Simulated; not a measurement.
# Calculated electric field gradients for PH₃O₄

The cell is a COD entry whose atoms were relaxed with PBE, the cell held.

Space group P2_12_12_1 (No. 19); a = 4.5868, b = 8.4232, c = 14.2653 Å.

| site | Wyckoff | site symmetry | x | y | z |
| --- | --- | --- | --- | --- | --- |
| H1 | 4a | 1 | 0.7328 | 0.0891 | 0.8523 |
| H5 | 4a | 1 | 0.6603 | 0.5109 | 0.7778 |
| H9 | 4a | 1 | 0.1351 | 0.3116 | 0.6371 |
| H13 | 4a | 1 | 0.0000 | 0.5987 | 0.0346 |
| H17 | 4a | 1 | 0.2951 | 0.4622 | 0.8768 |
| H21 | 4a | 1 | 0.6415 | 0.2782 | 0.0693 |
| P25 | 4a | 1 | 0.9026 | 0.2909 | 0.7695 |
| P29 | 4a | 1 | 0.5619 | 0.5135 | 0.0013 |
| O33 | 4a | 1 | 0.6817 | 0.1578 | 0.7962 |
| O37 | 4a | 1 | 0.0880 | 0.3352 | 0.8532 |
| O41 | 4a | 1 | 0.7283 | 0.4362 | 0.7290 |
| O45 | 4a | 1 | 0.0775 | 0.2271 | 0.6837 |
| O49 | 4a | 1 | 0.8020 | 0.6417 | 0.0154 |
| O53 | 4a | 1 | 0.4626 | 0.5360 | 0.8974 |
| O57 | 4a | 1 | 0.7022 | 0.3473 | 0.0130 |
| O61 | 4a | 1 | 0.3053 | 0.5374 | 0.0694 |

One atom of each set is listed.

Level of theory: DFT, r2SCAN, plane waves and PAW, scalar-relativistic, 500 eV cutoff, Γ-centred 5×3×2 k-points, Fermi–Dirac smearing 0.02 eV.

V_zz is the principal component of the electric field gradient with the largest magnitude, η = (V_xx − V_yy)/V_zz and C_Q = eQV_zz/h.

2H: I = 1, Q = 2.858 mb; O-17: I = 5/2, Q = -25.58 mb. Nuclear quadrupole moments: year-2017 set (Pyykkö).

Q: What field gradients does the calculation give at each kind of site?

A: 

```
site  atoms                                                   first shell  V_zz (10²¹ V/m²)     η  C_Q (MHz)
  H1      4                             1 O at 1.02 Å; also 1 O at 1.58 Å              2.36  0.15      0.163
  H5      4                        1 O at 0.99 Å; also 3 O at 1.94–2.26 Å              3.31  0.08      0.229
  H9      4                             1 O at 1.01 Å; also 1 O at 1.62 Å              2.56  0.11      0.177
 H13      4                             1 O at 1.02 Å; also 1 O at 1.57 Å              2.37  0.11      0.164
 H17      4                             1 O at 1.03 Å; also 1 O at 1.47 Å              1.95  0.18      0.135
 H21      4                             1 O at 1.03 Å; also 1 O at 1.48 Å              2.01  0.21      0.139
 P25      4                                            4 O at 1.51–1.57 Å             -1.88  0.70          –
 P29      4                                            4 O at 1.54–1.56 Å             -1.16  0.88          –
 O33      4                      1 H at 1.02 Å, 1 P at 1.56 Å, angle 117°             12.23  0.70      -7.56
 O37      4                        1 P at 1.51 Å; also 2 H at 1.47–1.48 Å              9.20  0.52      -5.69
 O41      4                      1 H at 0.99 Å, 1 P at 1.57 Å, angle 113°             12.40  0.81      -7.67
 O45      4                      1 H at 1.01 Å, 1 P at 1.56 Å, angle 114°             12.11  0.80      -7.49
 O49      4                      1 H at 1.02 Å, 1 P at 1.56 Å, angle 115°             12.29  0.71      -7.60
 O53      4  1 H at 1.03 Å, 1 P at 1.56 Å, angle 114°; also 1 H at 1.94 Å             11.21  0.81      -6.93
 O57      4                      1 H at 1.03 Å, 1 P at 1.55 Å, angle 119°             11.84  0.63      -7.32
 O61      4                        1 P at 1.54 Å; also 3 H at 1.57–1.62 Å              8.88  0.05      -5.49
```

At H1, H5, H9, H13, H17 and H21 V_zz points along its bond to O (within 2°) in each case. At O37 and O61 V_zz points along its bond to P (within 1°) in each case.

P has no stable isotope with a ground-state quadrupole moment in the table, so no C_Q is given.

The largest force is 0.7 eV/Å, so the atoms aren't at the calculated equilibrium and relaxing them would move these values. The entry's hydrogen positions were far off; the other atoms hardly move on relaxation.

The run behind this (64 atoms in its input) took 2.3 min of wall time on 4 threads of Arm Neoverse V1. The command was `dft run input.yaml --threads 4 --pin off --max-ram 8192MiB --backend cpu --events-out ev --progress --plain --runs-dir out`. The host was shared, so the time is rough. The program was a development build.
